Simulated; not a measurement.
Al₂O₃ (space group Cmc2_1)

```xyz
10
Lattice="4.8174 -2.7339 0.0000 4.8174 2.7339 0.0000 0.0000 0.0000 4.8892" Properties=species:S:1:pos:R:3 pbc="T T T"
Al     8.0191    -0.8817     2.1076
Al     1.6156     0.8817     4.5522
Al     1.6156    -0.8817     2.1076
Al     8.0191     0.8817     4.5522
O      4.8174    -1.5349     4.8514
O      4.8174     1.5349     2.4068
O      7.5047    -0.6541     0.4237
O      2.1300     0.6541     2.8683
O      2.1300    -0.6541     0.4237
O      7.5047     0.6541     2.8683
```

The atoms are displaced by Q × the pattern below (from a DFPT mode at Γ, largest move 1; Q in Å), at fixed cell.

```csv
atom,x,y,z
Al1,-0.042,0.434,0.281
Al2,0.042,-0.434,0.281
Al3,0.042,0.434,0.281
Al4,-0.042,-0.434,0.281
O5,0.000,0.248,-0.969
O6,0.000,-0.248,-0.969
O7,0.394,-0.600,0.010
O8,-0.394,0.600,0.010
O9,-0.394,-0.600,0.010
O10,0.394,0.600,0.010
```

Level of theory: LDA (plane waves to 420 eV, PAW, scalar-relativistic). k mesh 7×7×7 (Γ-centred), Fermi-Dirac smearing 0.05 eV. E stands for the smeared free energy. Al2O3 was relaxed with its symmetry unable to fall. This structure of Al2O3 comes from the Materials Project and wasn't matched to a measured cell, so whether it has been observed is unchecked; the measured ambient cells at hand have space group No. 167. The zero of ΔE is the undisplaced structure.

| Q (Å) | ΔE (meV/cell) |
|---|---|
| -0.180 | 385 |
| -0.150 | 265 |
| -0.120 | 168 |
| -0.090 | 94 |
| -0.060 | 42 |
| -0.030 | 10 |
| 0.000 | 0 |
| 0.030 | 10 |
| 0.060 | 42 |
| 0.090 | 95 |
| 0.120 | 171 |
| 0.150 | withheld |
| 0.180 | 394 |

Q: Fit a polynomial form (powers 2, 3, 4) to the given rows and predict ΔE at Q = 0.150.

A: Least squares on the 12 given rows: ΔE = (11570)·Q² + (768.3)·Q³ + (13980)·Q⁴, in meV/cell with Q in Å; root-mean-square residual 0.2 meV/cell. At 0.150 the fit gives 270 meV/cell; the calculation gives 270 meV/cell, the same to the digits shown. The quadratic term alone would give 260 meV/cell.

(A displaced cell: forces are minus the slopes of the energy, force constants its curvatures, and phonons follow from these.)
